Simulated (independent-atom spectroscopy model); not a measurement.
## Neutron scattering length density of NdZn₃P₃

Material: NdZn₃P₃, density 5.14 g/cm³ (from a DFT-relaxed cell). Calculated from tabulated bound coherent scattering lengths (real part) and cross sections, with absorption scaled as 1/v; nuclear scattering only.

Wavelength 1 Å.

```
Scattering length density                                : 2.87 × 10⁻⁶ Å⁻²
Critical q                                               : 0.0120 Å⁻¹
Absorption coefficient                                   : 0.216 cm⁻¹
Incoherent coefficient                                   : 0.0675 cm⁻¹
N × coherent cross section (no crystal structure)        : 0.211 cm⁻¹
1/e length, absorption and incoherent                    : 35.3 mm
X-ray scattering length density at Cu Kα (rₑNΣf₁, Henke) : 37.9 × 10⁻⁶ Å⁻²
```
